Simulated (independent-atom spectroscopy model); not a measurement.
Calculated thin-foil intensities (RBEB ionisation, xraylib yields and rates) for an ideal detector. Only a fixed set of main lines is modelled (Kα, Kβ; from Sc Lℓ, Lη, Lα, Lβ1-4,6,15, Lγ1-3; from Gd Mα and Mβ, which are rough), and Siegbahn partners within 80 eV are merged at their weighted mean. Lines under 0.5 % are left out. Conditions: 120 keV beam, spectrum up to 40 keV.

Question: Which composition gives this spectrum?

| energy (keV) | relative intensity |
| --- | --- |
| 1.405 | 44.8 |
| 1.449 | 15.3 |
| 3.485 | 3.8 |
| 3.780 | 1.3 |
| 3.936 | 100.0 |
| 4.221 | 44.9 |
| 4.292 | 18.4 |
| 4.371 | 0.81 |
| 4.508 | 14.0 |
| 4.803 | 6.4 |
| 5.065 | 4.0 |
| 6.151 | 1.5 |
| 6.944 | 33.7 |
| 7.745 | 2.8 |
| 7.811 | 14.7 |
| 7.939 | 3.8 |
| 8.189 | 5.7 |
| 9.088 | 2.6 |
| 9.412 | 1.6 |
| 28.317 | 6.8 |
| 28.612 | 12.7 |
| 32.276 | 3.7 |
| 33.047 | 0.74 |

In this model the signal per atom, relative to the largest, is 1.00 for the peak at 1.405, 0.744 for the peak at 3.936.

A. Er₂I
B. Er₆I₇
C. Er₄I₅
D. ErI₃

Answer: D. Assignments: 1.405 Er Mα1,2, 1.449 Er Mβ, 3.485 I Lℓ, 3.780 I Lη, 3.936 I Lα1,2, 4.221 I Lβ1, 4.292 I Lβ3,4, 4.371 I Lβ6, 4.508 I Lβ2,15, 4.803 I Lγ1, 5.065 I Lγ2,3, 6.151 Er Lℓ, 6.944 Er Lα1,2, 7.745 Er Lβ4, 7.811 Er Lβ1, 7.939 Er Lβ3, 8.189 Er Lβ2,15, 9.088 Er Lγ1, 9.412 Er Lγ2,3, 28.317 I Kα2, 28.612 I Kα1, 32.276 I Kβ1,3, 33.047 I Kβ2. Intensity over signal per atom gives Er 44.8/1.00 ≈ 45, I 100.0/0.744 ≈ 130, in the ratio 1 : 3.
